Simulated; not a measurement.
## Two-dimensional TiP₄Si₂, first-principles data

TiP4Si2:
```yaml
crystal:
  lattice:
    - [3.53764, 0.00000, 0.00000]
    - [-1.76882, 3.06369, 0.00000]
    - [0.00000, 0.00000, 45.00000]
  atoms:
    - { symbol: P, position: [0.33333, 0.66667, 0.39674] }
    - { symbol: Si, position: [0.66667, 0.33333, 0.41886] }
    - { symbol: P, position: [0.66667, 0.33333, 0.46833] }
    - { symbol: Ti, position: [0.00000, 0.00000, 0.50000] }
    - { symbol: P, position: [0.33333, 0.66667, 0.53167] }
    - { symbol: Si, position: [0.33333, 0.66667, 0.58114] }
    - { symbol: P, position: [0.66667, 0.33333, 0.60326] }
```
Free-standing layer in the xy plane with vacuum along z and no interaction between images.

Method: PBE in a plane-wave PAW code. Lattice and atoms are relaxed at this level; other levels are named.

**Structure**

- In-plane lattice: a = 3.538 Å
- Distance between the outermost nuclei: 9.29 Å

**Electronic structure**

- Electronic character: metallic
- Work function: 5.10 eV

Space group P-3m1 (MA2Z4 (octahedral core, outer Z over the far inner Z)-type). The layer was typed in or built on a layer type; whether it exists free-standing was not checked. Symmetry was held in the PBE relaxation; its stability against distortions is not shown here. No spin polarisation was allowed.

Potentials: the later of the program's two PAW sets.
